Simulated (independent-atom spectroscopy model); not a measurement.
# X-ray reflectivity of PbS / NiO / In / Al / Si

Calculated: specular X-ray reflectivity by Parratt recursion with Névot-Croce roughness and Henke factors; no beam divergence or background; θ is the grazing angle of incidence, not 2θ. Photon energy 6930.3 eV; layers from the top.

| layer | density (g/cm³) | thickness (nm) | roughness of its top (nm) |
| --- | --- | --- | --- |
| PbS | 6.53 | 11 | 0.32 |
| NiO | 5.94 | 1.89 | 0.63 |
| In | 6.76 | 5.63 | 0.59 |
| Al | 2.5 | 1.83 | 0.61 |
| Si | 2.33 | substrate | 0.61 |

(θ (°), log₁₀ R): (0.100, -0.03), (0.150, -0.05), (0.200, -0.07), (0.250, -0.09), (0.300, -0.14), (0.350, -0.22), (0.400, -0.45), (0.450, -1.26), (0.500, -1.48), (0.550, -1.19), (0.600, -1.40), (0.650, -2.04), (0.700, -2.78), (0.750, -2.23), (0.800, -2.15), (0.850, -2.40), (0.900, -2.86), (0.950, -2.84), (1.000, -2.63), (1.050, -2.66), (1.100, -2.97), (1.150, -3.69), (1.200, -3.58), (1.250, -3.12), (1.300, -3.01), (1.350, -3.16), (1.400, -3.56), (1.450, -4.04), (1.500, -3.81), (1.550, -3.60), (1.600, -3.64), (1.650, -3.90), (1.700, -4.19), (1.750, -4.08), (1.800, -3.90), (1.850, -3.91), (1.900, -4.12), (1.950, -4.49), (2.000, -4.58), (2.050, -4.33)

The reflectivity stays below one half from 0.4° on. Away from its ends the grid shows 7 minima deeper than 0.02 in log₁₀ R, and log₁₀ R is -4.3 at 2.05°.
